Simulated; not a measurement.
## DyTe under compression: one row to predict

It was reached by relaxing an invented guess, and it needn't be the stable form of this composition.

Theory: DFT PBE, scalar-relativistic, plane waves, PAW, and for the lanthanide a 4f-in-core norm-conserving potential. The final run on the 4-atom cell used 630 eV, a Γ-centred 12×12×6 mesh, 0.10 eV smearing and no spin polarisation.

```
Dy Te
1.0
     4.21344    0.00000    0.00000
    -2.10672    3.64895    0.00000
     0.00000    0.00000    7.63862
Dy Te
2 2
Direct
  0.00000 0.00000 0.00000
  0.00000 0.00000 0.50000
  0.33333 0.66667 0.25000
  0.66667 0.33333 0.75000
```

The cell was set to several volumes, with shape and atoms relaxed at each where symmetry leaves them free. Pressure is positive in compression, and energies count from the lowest row. No row has a gap on its mesh.

```
row  V (Å³/atom)  P (GPa)  ΔE (meV/atom)
  1       25.837    10.12          101.4
  2       26.718     7.07           54.1
  3       27.599        ?              ?
  4       28.479     2.04            5.4
  5       29.360     0.00            0.0
  6       30.241    -1.75            4.9
  7       31.122    -3.16           18.4
  8       32.296    -4.72           47.5
```

Problem. Find B = −V·ΔP/ΔV from rows 4 and 6 and from rows 1 and 2, and from the two its slope B′ and its value B0 at zero pressure.

Solution. Rows 4 and 6 give −(28.479 + 30.241)/2 × (-1.75 − (2.04))/(30.241 − 28.479) = 63.2 GPa at a mean pressure of 0.15 GPa. Rows 1 and 2 give −(25.837 + 26.718)/2 × (7.07 − (10.12))/(26.718 − 25.837) = 91.0 GPa at a mean pressure of 8.59 GPa. So B′ = (91.0 − 63.2)/(8.59 − (0.15)) = 3.29 and B0 = 63.2 − 3.29 × (0.15) = 62.7 GPa. A third-order Birch–Murnaghan fit to all the energies gives B0 = 61.3 GPa and B′ = 4.2.

Problem. Estimate the pressure and energy of row 3.

Solution. From row 5, V0 = 29.360 × (1 + (0.00)/62.7) = 29.360 Å³/atom. Murnaghan's form P = (B0/B′)·[(V0/V)^B′ − 1] gives (62.7/3.29) × [(29.360/27.599)^3.29 − 1] = 4.30 GPa; the computed pressure is 4.36 GPa, so the estimate is off by -0.06 GPa. The work of compression from row 4, with the mean of the two pressures, gives ΔE = 5.4 + (4.30 + 2.04)/2 × (28.479 − 27.599)/160.2 × 1000 = 22.8 meV/atom (1 eV/Å³ = 160.2 GPa); the computed value is 22.7 meV/atom.

These runs have no spin–orbit coupling, which can matter for Te. All volumes keep the k mesh of the relaxed cell. Symmetry constrained the relaxation, so the result can be a saddle point.

The lanthanide is trivalent by construction, without f bands, f moments or other valences.

Wall times with 4 atoms in the input, where recorded: PBE fixed-volume relaxation (7 runs), 83 s to 2.1 min each; PBE cell relaxation (2 runs), 15 s to 3.6 min each. They ran on one thread of Arm Neoverse V2. Launch command: `dft run input.yaml --threads 1 --pin off --max-ram 2816MiB --backend cpu --events-out ev --progress --plain --runs-dir out`. This isn't a like-for-like benchmark. The hosts were shared, and the program was a development build.
